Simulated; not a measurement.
A starting guess for Ge:

```xyz
2
Lattice="0.0000 2.8300 2.8300 2.8300 0.0000 2.8300 2.8300 2.8300 0.0000" Properties=species:S:1:pos:R:3 pbc="T T T"
Ge     2.8300     2.8300     2.8300
Ge     4.2450     4.2450     4.2450
```

Q: What pressure does LDA (plane waves, PAW) find here?

A: -1.4 GPa.

Q: Cell and atoms are relaxed under the start's symmetry. What changes?

A: The volume shrinks by 2.0 % and the energy changes by -2 meV/atom; space group Fd-3m. Structure at the end of this first relaxation, on a coarse k-mesh:
```xyz
2
Lattice="0.0000 2.8110 2.8110 2.8110 0.0000 2.8110 2.8110 2.8110 0.0000" Properties=species:S:1:pos:R:3 pbc="T T T"
Ge     2.8110     2.8110     2.8110
Ge     4.2165     4.2165     4.2165
```

The LDA relaxation kept the symmetry of its start.

Potentials: the earlier of the program's two PAW sets. The files were generated under PBE; for other functionals the program regenerates the frozen cores, and for LDA and PBEsol the local potential too.
